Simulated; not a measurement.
Values for one crystal, relaxed and computed with LDA in a plane-wave PAW code; other levels are named.

* **Volume per atom**: 32.50 Å³
* **Electronic character**: metallic (no gap)
* **Density of states at the Fermi level**: 0.23 states/eV per atom (mean over ±0.08 eV)
* **Zone-centre stability**: unstable, softest mode 68i cm⁻¹
* **Highest zone-centre frequency**: 74 cm^-1

Q: Which of these materials gives this?
A) Zr, bcc (W type)
B) Bi, P4/nmm (Bi on 2c)
C) Be, bcc (W type)
D) Ga, α-Ga

A: B, Bi, P4/nmm (Bi on 2c)

The workflow started from a Materials Project entry (that database holds measured and hypothetical structures alike); the Crystallography Open Database copy checked does not list it. It is not the phase usual at ambient conditions (space group No. 166). Symmetry was held in the LDA relaxation. As this level gives no gap, phonon frequencies hold no LO–TO term and depend on the k-mesh and smearing (Fermi–Dirac, 0.1 eV here). Scalar-relativistic: spin–orbit coupling is off unless named, which matters more the heavier the elements.

Potentials: the later of the program's two PAW sets.
